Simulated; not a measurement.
The end point of a relaxation of InAs. Space group Fm-3m (No. 225), rock salt type. All values below come from PBEsol (plane waves to 420 eV, PAW, scalar-relativistic).

Space group Fm-3m (No. 225); a = 5.653 Å, b = 5.653 Å, c = 5.653 Å, α = 90.00°, β = 90.00°, γ = 90.00°

```csv
atom,site,symmetry,x,y,z
In,4a,m-3m,0.0000,0.0000,0.0000
As,4b,m-3m,0.5000,0.5000,0.5000
```
(The calculation used a cell of 2 atoms; values per cell refer to that cell.)

```json
{
  "volume_per_atom": "22.58 Å³",
  "band_gap": "no gap (metallic)",
  "Density of states at the Fermi level": "about 0.55 states/eV/atom (0.05 eV Fermi–Dirac broadening, 14×14×14 k-mesh)",
  "shortest_distances": "As–In 2.83 Å",
  "k-mesh": "14×14×14"
}
```

Band energies at high-symmetry points (eV from the Fermi level; labels of this space group; no spin-orbit coupling), from −5 eV up to 3.0 eV:

```
point                 energies
-----  -----------------------
Γ      -0.32 -0.20 -0.20 -0.20
X            -2.90 -2.38 -2.38
U            -4.45 -1.69 -0.10
K            -4.45 -1.69 -0.10
L               0.24 0.24 2.13
W       -4.90 -3.95 -3.95 2.40
```

No spin polarisation in the result.

It was reached from a disturbed copy of a Pm-3m (No. 221) cell (CsCl type), against which it lies -0.22 eV/atom.

The relaxed structure has the type that InAs is known to take under pressure; here it was relaxed at zero pressure, from a generated start.
